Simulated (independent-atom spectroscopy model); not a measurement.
**Mg₃BH₃O₆: photoelectron survey**

Material: Mg₃BH₃O₆, density 2.631 g/cm³ (from a DFT-relaxed cell). Simulated without chemical shifts from Dirac-Slater cross sections, dipole angular factors and TPP-2M paths; analyser transmission is flat. The TPP-2M gap parameter is set to 0, which shortens the paths if the solid is an insulator. Listed are full shells bound by more than 14 eV, with kinetic energy above 150 eV and area above 1 % of the strongest (a doublet is listed only if both partners pass the cuts on binding and kinetic energy, and then whole if its stronger partner passes 1 %); Auger lines and the 2s levels of N, O and F are left out, and shallow levels are bands in real solids.

Input settings:

```yaml
task: "xps"
elements: ["Mg", "B", "H", "O"]
counts: [3, 1, 3, 6]
density: 2.631   # g/cm^3
photon_energy: 1253.6   # eV
source_analyser_angle: 60   # deg
valence_electrons: 48
tpp_gap_parameter: 0.0   # eV
```

Conditions: photon energy 1253.6 eV, 60° between source and analyser.

```tsv
binding energy (eV)	assignment	relative intensity
49.3	Mg 2p	8.8
88.6	Mg 2s	13.4
188.0	B 1s	3.8
532.0	O 1s	100.0
```

Q: How do the shares of the listed intensity compare with the atomic fractions?

A: O: 79.4 % of the intensity, 46.2 % of the atoms; Mg: 17.6 % of the intensity, 23.1 % of the atoms; B: 3.1 % of the intensity, 7.7 % of the atoms. Subshell cross sections and mean free paths differ from peak to peak. No peak is listed for H (not excited, outside the range or under the cut).
